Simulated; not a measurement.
All numbers below come from DFT PBE, scalar-relativistic, plane waves, PAW. Cutoff 420 eV, Γ-centred meshes of about 0.25 Å⁻¹ or finer for metals and 0.3 Å⁻¹ for insulators (2π included), Gaussian smearing. Collinear spin where magnetic atoms keep a moment.

A search for TiMoSe3 relaxed 23 candidates briefly (structure types from databases with the species swapped, cells proposed by chemical analogy and random cells on Wyckoff sites, of up to 10 atoms) and refined the best few, then tested the leader with random kicks and phonons.

The zero of energy is the elements' standard structures at the same level; no fitted shifts are applied.

**Question.** Which structure came out lowest?

**Answer.** Space group P-1 (No. 2), triclinic, a = 6.234 Å, b = 6.318 Å, c = 6.750 Å, α = 62.4°, β = 64.5°, γ = 64.4°. Around Ti lie 6 Se at 2.53–2.68 Å and 1 Mo at 2.77 Å; Mo is surrounded by 6 Se at 2.49–2.75 Å, 1 Ti at 2.77 Å and 1 Mo at 2.85 Å; around Se on its first site lie 2 Ti at 2.58–2.62 Å and 2 Mo at 2.62–2.67 Å; around Se on its second site lie 2 Ti at 2.56 Å, 1 Mo at 2.58 Å and 1 Mo at 2.75 Å; Se on its third site has 2 Mo at 2.49–2.53 Å and 2 Ti at 2.53–2.68 Å. It came from a cell proposed by chemical analogy (R-3), after a further fall when its atoms were moved at random. Its energy over the elements is −0.70 eV/atom, and it has no gap on the mesh, with no moments. Its phonons show no imaginary mode at Γ, the only point computed. With its atoms moved at random it came back.

```
Ti Mo Se
1.0
     6.23409    0.00000    0.00000
     2.72739    5.69930    0.00000
     2.90085    2.07677    5.73066
Ti Mo Se
2 2 6
Direct
  0.69946 0.65010 0.98528
  0.30054 0.34990 0.01472
  0.13504 0.13693 0.49509
  0.86496 0.86307 0.50491
  0.43174 0.75750 0.72912
  0.08351 0.41697 0.73412
  0.72506 0.09451 0.78081
  0.56826 0.24249 0.27088
  0.91649 0.58303 0.26588
  0.27494 0.90549 0.21919
```

It is the lowest that this search found, not a proven ground state; larger cells weren't tried, and a mixture of other phases may lie lower. The reference form of Se is held partly by dispersion forces, which this level lacks. The runs of the search kept here took about 380 CPU minutes on Intel(R) Xeon(R) Processor @ 2.70GHz, a shared host. Some candidate types were left out of the draw beforehand, so a known form may be missing.
